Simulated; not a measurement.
K$_{4}$Br$_{2}$O in space group I4/mmm (No. 139; K on 4e, K on 4c, Br on 4e, O on 2a) is relaxed with plane-wave PAW r²SCAN. What lattice parameters of the conventional cell result?

a = 5.142 Å, c = 16.524 Å.

Give the free coordinates with the occupied sites.

In one choice of origin and axes:

| atom | site | symmetry | x | y | z |
|---|---|---|---|---|---|
| K | 4e | 4mm | 0.0000 | 0.0000 | 0.1544 |
| K | 4c | mmm. | 0.0000 | 0.5000 | 0.0000 |
| Br | 4e | 4mm | 0.0000 | 0.0000 | 0.3559 |
| O | 2a | 4/mmm | 0.0000 | 0.0000 | 0.0000 |

Is it a metal or does it have a gap at this level?

A gap of 1.41 eV, direct.

The workflow started from a Materials Project entry (that database holds measured and hypothetical structures alike); the Crystallography Open Database files this formula in space group No. 139, but the cells were not matched. Whether it is the stable phase at ambient conditions was not checked. The cell was relaxed with r²SCAN under the symmetry of its start; its stability against distortions is not shown here. Spin–orbit coupling is left out wherever it is not named.

Potentials: the later of the program's two PAW sets.
